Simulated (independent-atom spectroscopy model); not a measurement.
X-ray reflectivity of NiO / SiO₂

Calculated: specular X-ray reflectivity by Parratt recursion with Névot-Croce roughness and Henke factors; no beam divergence or background; θ is the grazing angle of incidence, not 2θ. Photon energy 10000 eV; layers from the top.

| layer | density (g/cm³) | thickness (nm) | roughness of its top (nm) |
| --- | --- | --- | --- |
| NiO | 5.97 | 7.36 | 0.53 |
| SiO₂ | 2.2 | substrate | 0.58 |

(θ (°), log₁₀ R): (0.100, -0.03), (0.150, -0.05), (0.200, -0.19), (0.250, -0.37), (0.300, -0.60), (0.350, -0.89), (0.400, -1.26), (0.450, -1.73), (0.500, -2.35), (0.550, -3.09), (0.600, -2.98), (0.650, -2.72), (0.700, -2.64), (0.750, -2.69), (0.800, -2.83), (0.850, -3.07), (0.900, -3.42), (0.950, -3.91), (1.000, -4.44), (1.050, -4.31), (1.100, -4.04), (1.150, -3.92), (1.200, -3.92), (1.250, -4.01), (1.300, -4.19), (1.350, -4.47), (1.400, -4.86), (1.450, -5.35), (1.500, -5.49), (1.550, -5.25), (1.600, -5.09), (1.650, -5.04), (1.700, -5.09), (1.750, -5.23), (1.800, -5.45), (1.850, -5.77), (1.900, -6.17), (1.950, -6.51), (2.000, -6.46), (2.050, -6.29), (2.100, -6.21), (2.150, -6.23), (2.200, -6.33), (2.250, -6.51), (2.300, -6.76), (2.350, -7.10), (2.400, -7.46), (2.450, -7.63), (2.500, -7.56), (2.550, -7.48), (2.600, -7.47), (2.650, -7.54), (2.700, -7.68), (2.750, -7.89), (2.800, -8.17), (2.850, -8.49), (2.900, -8.76), (2.950, -8.85), (3.000, -8.83), (3.050, -8.82)

The reflectivity stays below one half from 0.25° on. Away from its ends the grid shows 6 minima deeper than 0.02 in log₁₀ R, and log₁₀ R is -8.8 at 3.05°.
